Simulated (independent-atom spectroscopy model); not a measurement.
## X-ray reflectivity of AlAs / GaAs

Simulated: specular X-ray reflectivity by Parratt recursion with Névot-Croce roughness and Henke factors; no beam divergence or background; θ is the grazing angle of incidence, not 2θ. Photon energy 6930.3 eV; layers from the top.

```csv
layer,density (g/cm³),thickness (nm),roughness of its top (nm)
AlAs,3.46,6.6,0.18
GaAs,5.32,substrate,0.18
```

(θ (°), log₁₀ R): (0.100, -0.01), (0.150, -0.02), (0.200, -0.03), (0.250, -0.04), (0.300, -0.06), (0.350, -0.18), (0.400, -1.38), (0.450, -2.40), (0.500, -2.90), (0.550, -2.59), (0.600, -2.43), (0.650, -2.37), (0.700, -2.38), (0.750, -2.43), (0.800, -2.51), (0.850, -2.63), (0.900, -2.77), (0.950, -2.94), (1.000, -3.15), (1.050, -3.40), (1.100, -3.70), (1.150, -4.02), (1.200, -4.24), (1.250, -4.20), (1.300, -4.03), (1.350, -3.89), (1.400, -3.80), (1.450, -3.75), (1.500, -3.75), (1.550, -3.77), (1.600, -3.82), (1.650, -3.91), (1.700, -4.03), (1.750, -4.18), (1.800, -4.38), (1.850, -4.62), (1.900, -4.90), (1.950, -5.12), (2.000, -5.11), (2.050, -4.95), (2.100, -4.79), (2.150, -4.66), (2.200, -4.58), (2.250, -4.54), (2.300, -4.54), (2.350, -4.56), (2.400, -4.62), (2.450, -4.71), (2.500, -4.84), (2.550, -5.00), (2.600, -5.21), (2.650, -5.46), (2.700, -5.70), (2.750, -5.79), (2.800, -5.67), (2.850, -5.48), (2.900, -5.33), (2.950, -5.23), (3.000, -5.16), (3.050, -5.13)

The reflectivity stays below one half from 0.4° on. Away from its ends the grid shows 4 minima deeper than 0.02 in log₁₀ R, and log₁₀ R is -5.1 at 3.05°.
